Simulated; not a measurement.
LaSe (rock salt)

```
LaSe
1.0
    0.00000     3.05326     3.05326
    3.05326     0.00000     3.05326
    3.05326     3.05326     0.00000
La Se
1 1
Cartesian
  0.00000   0.00000   0.00000
  3.05326   3.05326   3.05326
```

Equation-of-state scan: isotropic scaling of the cell above, V₀ being its volume. Symmetry pins the atoms to their sites.

Calculation: PBE (plane waves to 420 eV, PAW, scalar-relativistic). k mesh 13×13×13 (Γ-centred), Fermi-Dirac smearing 0.05 eV. Stress and pressure are positive under compression. LaSe is run without spin polarisation. LaSe was relaxed with its symmetry unable to fall.

At one point of the scan the stress tensor (GPa) is:

```
   17.7      0.0      0.0
    0.0     17.7      0.0
    0.0      0.0     17.7
```

Task: Which point is it?
A) V/V₀ = 0.960
B) V/V₀ = 0.840
C) V/V₀ = 0.920
D) V/V₀ = 0.880

Result: B, V/V₀ = 0.840

(A scan under strain: stresses follow from slopes of the energy per volume, elastic moduli from its curvatures.)
